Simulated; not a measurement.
Consider the following.

ScB2:
Space group I4/mmm (No. 139); a = 2.6593 Å, b = 2.6593 Å, c = 8.5552 Å, α = 90.00°, β = 90.00°, γ = 90.00°

```tsv
atom	site	symmetry	x	y	z
Sc	2a	4/mmm	0.0000	0.0000	0.0000
B	4e	4mm	0.0000	0.0000	0.2884
```
(The calculation used a cell of 3 atoms; values per cell refer to that cell.)

This is the PBEsol-relaxed structure.

Q: All from PBEsol in a plane-wave PAW code, unless another level is named. Predict the highest zone-centre frequency.

A: 565 cm⁻¹.

Q: Give the bulk modulus (Birch–Murnaghan fit).

A: 149 GPa.

A made-up cell: these elements were put on the sites of a structure type; neither database checked (COD, Materials Project) lists it. COD files the formula under space group No. 191. Whether it is the stable phase at ambient conditions was not checked. Symmetry was held in the PBEsol relaxation. At this level the phase is dynamically unstable (imaginary phonons). No spin polarisation was allowed. As this level gives no gap, phonon frequencies hold no LO–TO term and depend on the k-mesh and smearing (Fermi–Dirac, 0.1 eV here).

Potentials: the earlier of the program's two PAW sets. The files were generated under PBE; for other functionals the program regenerates the frozen cores, and for LDA and PBEsol the local potential too.
